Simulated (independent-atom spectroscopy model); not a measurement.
Calculated: angle-resolved photoelectron peak ratio of a uniform film on a substrate, with effective attenuation lengths from TPP-2M inelastic mean free paths (nominal band gaps) corrected for elastic scattering by the single-scattering albedo, Dirac-Hartree-Slater cross sections, magic-angle geometry in the dipole approximation. Angles are from the surface normal. Film Au (18.08 g/cm³) on SiC (3.21 g/cm³), photon energy 1486.7 eV, peaks Au 4d5/2 (film) and C 1s (substrate).

Attenuation lengths: 1.08 nm for the film peak in the film, 1.12 nm for the substrate peak in the film and 2.32 nm in the substrate.

Problem. The model is R = R∞·[1 − exp(−d/(L_f cos θ))]/exp(−d/(L_s cos θ)), with L_f and L_s the lengths of the film and substrate peaks in the film, and R∞ = 6.346 the ratio of the two bulk signals. How thick is the film?

```
emission angle (°)  film/substrate ratio
                 0                  12.5
                10                  12.8
                20                  13.8
                30                  15.9
                40                  19.8
                45                  23.0
                50                  27.8
                55                  35.4
```

Solution. d = 1.2 nm. At normal emission 1 − exp(−d/L_f) = 0.671 and exp(−d/L_s) = 0.341, which gives R ≈ 12.5.
